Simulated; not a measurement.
The relaxed structure here is a generated cell of Ru: the first start was made by placing the elements on the sites of a structure type, and the end was not matched to a known phase here, so it may be hypothetical. Known forms of Ru include space group No. 194.

The end point of a relaxation of Ru. The numbers are results of r2SCAN (plane waves to 500 eV, PAW, scalar-relativistic), not measurements.

```cif
data_Ru2
_chemical_formula_sum 'Ru2'
_space_group_name_H-M_alt 'P 1'
_space_group_IT_number 1
_cell_length_a 3.58792
_cell_length_b 3.58792
_cell_length_c 3.58792
_cell_angle_alpha 98.672
_cell_angle_beta 98.672
_cell_angle_gamma 134.303
loop_
_space_group_symop_operation_xyz
  'x, y, z'
loop_
_atom_site_label
_atom_site_type_symbol
_atom_site_fract_x
_atom_site_fract_y
_atom_site_fract_z
_atom_site_occupancy
Ru1 Ru 0.75000 0.25000 0.50000 1
Ru2 Ru 0.00000 0.00000 0.00000 1
```

Q: Find the space group and the Wyckoff positions (tolerance 0.01 Å).

A: Space group I4₁/amd, origin choice 1 (No. 141); a = 4.676 Å, b = 4.676 Å, c = 2.786 Å, α = 90.00°, β = 90.00°, γ = 90.00°

| atom | site | symmetry | x | y | z |
|---|---|---|---|---|---|
| Ru | 4a | -4m2 | 0.0000 | 0.0000 | 0.0000 |

This is the AFLOW prototype A_tI4_141_a (A5, as in Sn).

Q: Give the shortest distances between elements (the closest pairs, up to four, under 3.6 Å).

A: Ru–Ru 2.44 Å.

Volume per atom: 15.23 Å³
Density: 11.02 g/cm³
Band gap: no gap (metallic)
Density of states at the Fermi level: about 1.1 states/eV/atom (0.05 eV Fermi–Dirac broadening, 19×19×19 k-mesh)

The run was not spin-polarised, so magnetic order was not tested.

The run could not lower the symmetry of its start; a shaken copy of this end point relaxes with r2SCAN to P6₃/mmc (No. 194), 0.93 eV/atom lower.
